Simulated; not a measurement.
Ge (β-Sn type, I4_1/amd) at seven volumes, LDA in a plane-wave PAW code, shape and atoms relaxed at each. One row is withheld.

```json
[
 {"V (Å³/atom)": "16.279", "P (GPa)": "10.00"},
 {"V (Å³/atom)": "16.816", "P (GPa)": "6.09"},
 {"V (Å³/atom)": "17.353", "P (GPa)": "2.77"},
 {"V (Å³/atom)": "17.890", "P (GPa)": "0.00"},
 {"V (Å³/atom)": "18.426", "P (GPa)": "?"},
 {"V (Å³/atom)": "18.963", "P (GPa)": "-4.24"},
 {"V (Å³/atom)": "19.500", "P (GPa)": "-5.88"}
]
```

Task: Fit the shown pressures and predict the withheld one.

Result: Third-order Birch–Murnaghan: P = (3/2)B₀(x^(7/2) − x^(5/2))[1 + (3/4)(B′ − 4)(x − 1)] with x = (V₀/V)^(2/3). Least squares on the six rows gives V₀ = 17.892 Å³/atom, B₀ = 84.14 GPa, B′ = 4.85. At V = 18.426, x = 0.9806 and P = -2.30 GPa. The run itself gave -2.32 GPa.

This is a known high-pressure phase of the composition, computed here at zero temperature and at pressures from 10.00 down to -5.88 GPa. The LDA relaxation kept the symmetry of its start; whether a distortion lowers the energy is not shown.

Potentials: the earlier of the program's two PAW sets. The files were generated under PBE; for other functionals the program regenerates the frozen cores, and for LDA and PBEsol the local potential too.
